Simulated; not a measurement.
Mn3RhN (anti-perovskite, space group No. 221) held non-magnetic at seven volumes, PBEsol (plane waves, PAW), scaled uniformly. One row is withheld.

| V (Å³/atom) | P (GPa) |
|---|---|
| 9.261 | 37.25 |
| 9.566 | 22.71 |
| 9.871 | 10.41 |
| 10.177 | 0.00 |
| 10.482 | ? |
| 10.787 | -16.25 |
| 11.093 | -22.53 |

**Question.** Fit the shown pressures and predict the withheld one.

**Answer.** P = (3/2)B₀(x^(7/2) − x^(5/2))[1 + (3/4)(B′ − 4)(x − 1)] with x = (V₀/V)^(2/3). Least squares on the six rows gives V₀ = 10.177 Å³/atom, B₀ = 318 GPa, B′ = 4.57. At V = 10.482, x = 0.9805 and P = -8.78 GPa. The run itself gave -8.80 GPa.

Space group Pm-3m (anti-perovskite). The workflow started from an entry of the Crystallography Open Database (COD). Whether it is the stable phase at ambient conditions was not checked. The cell was relaxed with PBEsol under the symmetry of its start; its stability against distortions is not shown here. The workflow began spin-polarised and lost its moments. The volume moved by -17 % from the start of the relaxation. Manganese nitrides of this family are magnetic, and their Mn moments expand the lattice. The lost moments are the likely reason for the small volume, so V₀ and B₀ here describe the non-magnetic state, not the real material.

Potentials: the later of the program's two PAW sets.
